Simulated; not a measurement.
LaMg: reading a single point

```
Mg La
1.0
     3.88941    0.00000    0.00000
     0.00000    3.88941    0.00000
     0.00000    0.00000    3.88941
Mg La
1 1
Direct
  0.00000 0.00000 0.00000
  0.50000 0.50000 0.50000
```

Single point with r2SCAN, no spin polarisation. Cutoff 500 eV, PAW datasets, 9×9×9 Γ-centred k mesh, fermi-dirac filling (width 0.1 eV).

(1) Is there a gap?

(2) What do density and ELF say about some of the short contacts?

(3) How is the charge shared?

(4) What is the formation energy?

Origin: a known structure type with other elements, at an estimated volume, so it need not be a known compound. Caveats: f levels without a U or exact exchange are poorly placed.

## Answers

(1) It is a metal, with about 1.9 states/eV a cell as the mean within 0.25 eV of the Fermi level, mostly La d (77 %).

(2) Mg–La at 3.37 Å: least valence density 0.10 e/Å³ and ELF 0.31 there. Mg–Mg at 3.89 Å: least valence density 0.10 e/Å³ and ELF 0.80 there. La–La at 3.89 Å: least valence density 0.08 e/Å³ and ELF 0.11 there. Both are smooth PAW fields, read partly inside the augmentation spheres.

(3) Bader charges in e: La +0.54, Mg -0.54. In the mean La gives up most and Mg takes most.

(4) -0.11 eV an atom against the elements' usual phases (free molecules for gases, crystals otherwise, with no correction for O₂ or N₂), so it is bound against them; other compounds may still compete. Relaxing would lower it.

The run behind this (2 atoms in its input) took 14 s of wall time on one thread (processor not recorded). The program was a development build.
